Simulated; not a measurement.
Input:

Input:
```yaml
crystal:
  lattice:
    - [-5.5943061805, 0.0, 0.0]
    - [-1.0090605275, -1.7407226033, -5.3117828062]
    - [-1.4741248117, -5.4540275978, 0.0]
  atoms:
    - { symbol: Ca, position: [0.3236833075, 0.3535822954, 0.35966557] }
    - { symbol: Ca, position: [0.6763166925, 0.6464177046, 0.64033443] }
    - { symbol: P, position: [0.4005257355, 0.9016904124, 0.1994483978] }
    - { symbol: P, position: [0.5994742645, 0.0983095876, 0.8005516022] }
    - { symbol: P, position: [0.9937734593, 0.9992158504, 0.8030295625] }
    - { symbol: P, position: [0.0062265407, 0.0007841496, 0.1969704375] }
    - { symbol: P, position: [0.8739871207, 0.3935259917, 0.1763100194] }
    - { symbol: P, position: [0.1260128793, 0.6064740083, 0.8236899806] }
kpoints:
  mp_grid: { grid: [8, 8, 8] }
hamiltonian:
  xc: r2scan
  pseudopotentials: { kind: paw }
scf:
  occupations: { method: gaussian, width: 0.05 }
relax:
  f_tol: 0.002
  max_steps: 60
  cell: { stress_tol: 0.008 }
output: { eigenvalues: true }
```

Output (shortened):

```
Pseudopotential: Ca, paw, valence charge 10
Pseudopotential: P, paw, valence charge 5
Functional definition: r2SCAN
Crystal: 8 atoms, lattice volume = 162.070 Å³
Basis set: ecut = 500 eV, 4119 PW (Γ), exchange–correlation on 180×180×180 points (64 copies of the dense FFT grid, shifted against one another)
Bands: 33, of which v1, the nominal top of the filled ones, is band 25 counted from 1 (24 counted from 0)
Symmetry: 2 space group operations
Space group: P-1 (ITA 2), of the structure as read, at distance tolerance 5.5e-5 Å
k-points: 260 of 512
SCF 1 converged in 7 iterations: F = -8204.357284 eV  dr2 = 8.66e-9
relax step   1: F+E_penalty+E_count = -8204.35728362 eV  Δ(F+E_penalty+E_count) = +0.000e0 eV  max|allowed force component| = 1.371e-2 eV/Å  Δτ_max = 0.0000 Å  P = +0.011 GPa  Ω = 162.070 Å³  (7 SCF iters, dr2 threshold 1.00e-7 eV, accepted)
Crystal: 8 atoms, lattice volume = 162.150 Å³
Basis set: ecut = 500 eV, 4121 PW (Γ), exchange–correlation on 180×180×180 points (64 copies of the dense FFT grid, shifted against one another)
SCF 2 converged in 5 iterations: F = -8204.357288 eV  dr2 = 1.11e-9
relax step   2: F+E_penalty+E_count = -8204.35728805 eV  Δ(F+E_penalty+E_count) = -4.424e-6 eV  max|allowed force component| = 5.529e-3 eV/Å  Δτ_max = 0.0011 Å  P = -0.014 GPa  Ω = 162.150 Å³  energy of the carried Pulay correction = -9.529e-6 eV  (5 SCF …
Crystal: 8 atoms, lattice volume = 162.130 Å³
SCF 3 converged in 5 iterations: F = -8204.357306 eV  dr2 = 3.32e-10
relax step   3: F+E_penalty+E_count = -8204.35730616 eV  Δ(F+E_penalty+E_count) = -1.811e-5 eV  max|allowed force component| = 3.544e-3 eV/Å  Δτ_max = 0.0007 Å  P = -0.004 GPa  Ω = 162.130 Å³  energy of the carried Pulay correction = -7.148e-6 eV  (5 SCF …
Crystal: 8 atoms, lattice volume = 162.125 Å³
SCF 4 converged in 5 iterations: F = -8204.357312 eV  dr2 = 1.15e-10
relax step   4: F+E_penalty+E_count = -8204.35731176 eV  Δ(F+E_penalty+E_count) = -5.599e-6 eV  max|allowed force component| = 1.514e-3 eV/Å  Δτ_max = 0.0003 Å  P = +0.000 GPa  Ω = 162.125 Å³  energy of the carried Pulay correction = -6.487e-6 eV  (5 SCF …
Crystal: 8 atoms, lattice volume = 162.125 Å³
SCF 5 converged in 7 iterations: F = -8204.357318 eV  dr2 = 1.62e-12
relax step   5: F+E_penalty+E_count = -8204.35731769 eV  Δ(F+E_penalty+E_count) = -5.928e-6 eV  max|allowed force component| = 2.082e-3 eV/Å  Δτ_max = 0.0007 Å  P = +0.003 GPa  Ω = 162.125 Å³  energy of the carried Pulay correction = -6.474e-6 eV  (7 SCF iters, accepted)
Crystal: 8 atoms, lattice volume = 162.131 Å³
SCF 6 converged in 6 iterations: F = -8204.357319 eV  dr2 = 2.18e-11
relax step   6: F+E_penalty+E_count = -8204.35731927 eV  Δ(F+E_penalty+E_count) = -1.585e-6 eV  max|allowed force component| = 2.033e-3 eV/Å  Δτ_max = 0.0010 Å  P = -0.002 GPa  Ω = 162.131 Å³  energy of the carried Pulay correction = -7.249e-6 eV  (6 SCF …
Crystal: 8 atoms, lattice volume = 162.123 Å³
SCF 7 converged in 6 iterations: F = -8204.357327 eV  dr2 = 9.31e-11
relax step   7: F+E_penalty+E_count = -8204.35732653 eV  Δ(F+E_penalty+E_count) = -7.255e-6 eV  max|allowed force component| = 2.837e-3 eV/Å  Δτ_max = 0.0008 Å  P = +0.002 GPa  Ω = 162.123 Å³  energy of the carried Pulay correction = -6.325e-6 eV  (6 SCF …
Crystal: 8 atoms, lattice volume = 162.132 Å³
SCF 8 converged in 6 iterations: F = -8204.357328 eV  dr2 = 3.42e-11
relax step   8: F+E_penalty+E_count = -8204.35732767 eV  Δ(F+E_penalty+E_count) = -1.145e-6 eV  max|allowed force component| = 7.306e-4 eV/Å  Δτ_max = 0.0009 Å  P = +0.000 GPa  Ω = 162.132 Å³  energy of the carried Pulay correction = -7.360e-6 eV  (6 SCF …
Crystal: 8 atoms, lattice volume = 162.132 Å³
SCF 9 converged in 5 iterations: F = -8204.357335 eV  dr2 = 6.52e-13
relax step   9: F+E_penalty+E_count = -8204.35733505 eV  Δ(F+E_penalty+E_count) = -7.377e-6 eV  max|allowed force component| = 7.308e-4 eV/Å  Δτ_max = 0.0000 Å  P = +0.000 GPa  Ω = 162.132 Å³  stress off target by 2.65e-3 GPa  SCF on the basis re-selected at …
SCF converged after 5 iterations
Stability not checked: this state was not tested for a lower state beside it, because too few of the mixer's solves of this state at the end of the SCF gave a …
Free energy (F): -8204.357335 eV
Harris-Foulkes:  -8204.357335 eV  (|F-HF|=0.00e0)
Internal energy: -8204.357212 eV  (E = F + TS)
E sigma→0 (E₀):  -8204.357273 eV
Entropy (-TS):   -0.000123 eV (-0.015 meV/atom)
Fermi energy:    8.167987 eV
--- Per-component energies (eV) ---
  E_band       = -250.662030
  E_kinetic    = 981.077025
  E_local      = -1794.882005  (includes V_loc(G=0)·N_el)
  E_nonlocal   = 325.297632
  E_hartree    = 574.389166
  E_xc         = -627.039742
  E_vxc        = -782.600034  (∫ρ·V_xc dr)
  E_paw        = -5182.092732  (= ΣΔE_a)
  E_vpaw       = -169.349462  (= ΣTr[D̂ρ^β])
  E_aug_tail   = -0.000005  (compensation charges beyond the density's cutoff)
  E_vtau       = 41.016491  (kinetic-family band-sum trace: ∫τ·v_τ [+ j·A + Jᵃ·Aᵃ] dr)
  E_ewald      = -2480.120167
  E_core_change = -0.986384  (= ΣΔE_core)
  E_smearing   = -0.000123  (= −TS)
  E_closure    =  0.000000  (closes the sum)
  Σ components = -8204.357335   (vs F -8204.357335, Δ=0.00e0)
--- Forces (eV/Å), atoms counted from 1 ---
  atom   1  Ca     0.00032957     0.00025381     0.00042111
  atom   2  Ca    -0.00032957    -0.00025381    -0.00042111
  atom   3  P     -0.00073085    -0.00062430     0.00063835
  atom   4  P      0.00073085     0.00062430    -0.00063835
  atom   5  P     -0.00000141     0.00031102     0.00024654
  atom   6  P      0.00000141    -0.00031102    -0.00024654
  atom   7  P      0.00039014    -0.00072424    -0.00022913
  atom   8  P     -0.00039014     0.00072424     0.00022913
  max |Σ_I F_I| component: 0.00e0 eV/Å
--- Stress (GPa, compression-positive) ---
        0.000027      -0.002110      -0.000451
       -0.002110       0.000355       0.000916
       -0.000450       0.000916      -0.000141
  P = ⅓ Tr σ = 0.0001 GPa (0.001 kbar)
--- Band table (eV; the first three rows and the last of 260) ---
  k-point 0: bands = ["-34.5893", "-34.5786", "-14.8167", "-14.7696", "-14.7685", "-14.7203", "-14.7156", "-14.6821", "-7.3262", "-4.3081", "-4.0436", "-2.4872", "-2.3011", "1.2851", "1.3052", "2.7436", "2.8789", "3.2547", "3.6515", "4.9381", "5.4862", …
  k-point 1: bands = ["-34.5890", "-34.5789", "-14.8165", "-14.7746", "-14.7664", "-14.7214", "-14.7120", "-14.6828", "-7.2855", "-4.3504", "-4.1638", "-2.4775", "-2.2078", "1.1188", "1.5697", "2.7771", "2.8127", "3.2696", "3.7789", "4.9234", "5.4773", …
  k-point 2: bands = ["-34.5884", "-34.5795", "-14.8156", "-14.7823", "-14.7661", "-14.7213", "-14.7057", "-14.6850", "-7.1782", "-4.4541", "-4.4345", "-2.4530", "-1.9830", "0.9070", "2.0417", "2.6391", "2.9332", "3.1904", "4.0607", "4.9300", "5.4524", …
  k-point 259: bands = ["-34.5844", "-34.5833", "-14.8343", "-14.7906", "-14.7707", "-14.7147", "-14.6973", "-14.6916", "-6.0873", "-5.9884", "-4.6864", "-1.9490", "-1.5391", "-0.3630", "2.3599", "3.0355", "3.1358", "4.3903", "4.5645", "5.2551", "5.6672", …
--- Relaxed structure (8 steps of the walk, 8 accepted, 1 SCFs on fresh bases) ---
  F+E_penalty+E_count = -8204.35733505 eV   max|allowed force component| = 7.308e-4 eV/Å   (the final SCF, on the basis selected at the relaxed cell)
  cell:  # Å, volume = 162.1320 Å³
    - [-5.592983283374655, 0.0028867614627310946, 6.75828790010015e-5]
    - [-1.0078594992477867, -1.746306331975463, -5.311645430987348]
    - [-1.4709618471444532, -5.458280426421732, -0.00460711091066666]
  atoms:
    - { symbol: Ca, position: [0.32343697342158945, 0.35409133381531466, 0.35956447041842376] }
    - { symbol: Ca, position: [0.6765630265784108, 0.6459086661846853, 0.6404355295815762] }
    - { symbol: P, position: [0.40065945170102774, 0.9021161540204687, 0.19962464246302203] }
    - { symbol: P, position: [0.5993405482989724, 0.09788384597953095, 0.8003753575369779] }
    - { symbol: P, position: [0.9936569259447099, 0.9992996651693584, 0.8032906132863775] }
    - { symbol: P, position: [0.006343074055290142, 0.0007003348306416987, 0.1967093867136226] }
    - { symbol: P, position: [0.8736690216502229, 0.39335761051680224, 0.175847079510064] }
    - { symbol: P, position: [0.1263309783497771, 0.6066423894831976, 0.8241529204899359] }
```

Cost: very roughly 12 core-minutes on shared cores.

The first step of the workflow began from a Materials Project structure, measured or hypothetical; the Crystallography Open Database copy checked does not list it. Its standing as an ambient phase is unchecked. The r²SCAN relaxation kept the symmetry of its start; whether a distortion lowers the energy is not shown.

Potentials: the later of the program's two PAW sets.

The program is a plane-wave DFT code.
